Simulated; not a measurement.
ReW (L1₀ or tetragonal B2, P4/mmm) under volume change, DFT-PBEsol with PAW potentials, shape and atoms relaxed at each volume.

| V (Å³/atom) | E − E(relaxed) (meV/atom) | P (GPa) |
|---|---|---|
| 13.870 | ? | ? |
| 14.327 | 65.4 | 24.15 |
| 14.784 | ? | ? |
| 15.241 | 0.0 | 0.01 |
| 15.698 | 13.9 | -9.52 |
| 16.156 | 53.0 | -17.69 |
| 16.613 | 113.7 | -24.65 |

Problem. Some entries are withheld; supply them.

Solution. 
- 14.784, E − E(relaxed) (meV/atom): 15.5
- 14.784, P (GPa): 11.14
- 13.870, E − E(relaxed) (meV/atom): 155.4
- 13.870, P (GPa): 39.34

Problem. What does a third-order Birch–Murnaghan fit give for V₀, B₀ and B′?

Solution. V₀ = 15.24 Å³/atom, B₀ = 343 GPa, B′ = 4.2.

The cell is a constructed one: a structure type filled with these elements; neither database checked (COD, Materials Project) lists it. Whether it is the stable phase at ambient conditions was not checked. The PBEsol relaxation kept the symmetry of its start; whether a distortion lowers the energy is not shown. No spin polarisation was allowed. Scalar-relativistic: spin–orbit coupling is off unless named, which matters more the heavier the elements.

Potentials: the earlier of the program's two PAW sets. The files were generated under PBE; for other functionals the program regenerates the frozen cores, and for LDA and PBEsol the local potential too.
